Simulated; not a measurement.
RbLiBr2, ordered on the rocksalt lattice (R-3m) with 4 atoms a cell, relaxed with r2SCAN: 7 runs in a plane-wave code, each a construction of maximally localised Wannier functions. The symmetry is R-3m (No. 166, trigonal); a = 4.293 Å, c = 22.488 Å in the conventional setting, 29.91 Å³ an atom. Li has 6 Br at 2.88 Å; Rb has 6 Br at 3.36 Å; Br has 3 Li at 2.88 Å and 3 Rb at 3.36 Å. No spin polarisation and no zero-point or thermal motion; the cell was built from a prototype and may be hypothetical.

```xyz
4
Lattice="2.1465 1.2393 7.4959 -2.1465 1.2393 7.4959 0.0000 -2.4786 7.4959" Properties=species:S:1:pos:R:3 pbc="T T T"
Li    2.1465    1.2393    7.4959
Rb    0.0000    0.0000   11.2439
Br    0.0000    0.0000    6.0211
Br    0.0000    0.0000   16.4666
```

Windows count from the top of the filled bands; a dash means that no such window was set (without an outer window there is no disentanglement). Rows marked drawn have settings drawn at random (some not listed).

```
functional  SCF mesh  trial orbitals  functions   mesh  window (eV)  frozen (eV)  settings  Ω total (Å²)  Ω invariant (Å²)  largest spread (Å²)  least projectability  interpolation miss of the model's filled bands (eV, to the nearest computed level)
       PBE     6×6×6      Br s, Br p          8  4×4×4            –            –    chosen         10.93              9.30                 1.39                  0.94                                                                               0.024
       PBE     6×6×6      Br s, Br p          8  6×6×6            –            –    chosen         11.30              9.66                 1.44                  0.94                                                                               0.004
       PBE     6×6×6            Br p          6  4×4×4            –            –    chosen         10.66             10.61                 1.85                  0.95                                                                               0.028
    r2SCAN     6×6×6      Br s, Br p          8  4×4×4            –            –    chosen         10.68              9.03                 1.36                  0.95                                                                               0.021
    r2SCAN     6×6×6            Br p          6  4×4×4            –            –    chosen         10.42             10.37                 1.80                  0.96                                                                               0.024
     HSE06     4×4×4      Br s, Br p          8  4×4×4            –            –    chosen         10.68              9.03                 1.36                  0.95                                                                                   –
       PBE     6×6×6      Br s, Br p          8  3×3×3            –            –     drawn         10.46              8.85                 1.32                  0.94                                                                               0.102
```

For Br s, Br p with PBE the spread goes 10.93 Å² (4×4×4), 11.30 Å² (6×6×6): finite differences on a coarse mesh understate it.

Spin-orbit coupling is left out.

Timing: 7 timed runs behind this (inputs of 4 atoms) took 2.6 s to 1.7 min of wall time each (median 4.6 s), on 4 threads of Arm Neoverse V1. Launch command: `dft run input.yaml --threads 4 --pin off --max-ram 3686MiB --backend cpu --events-out ev --progress --plain --runs-dir out`. The hosts were shared, and the program was a development build.
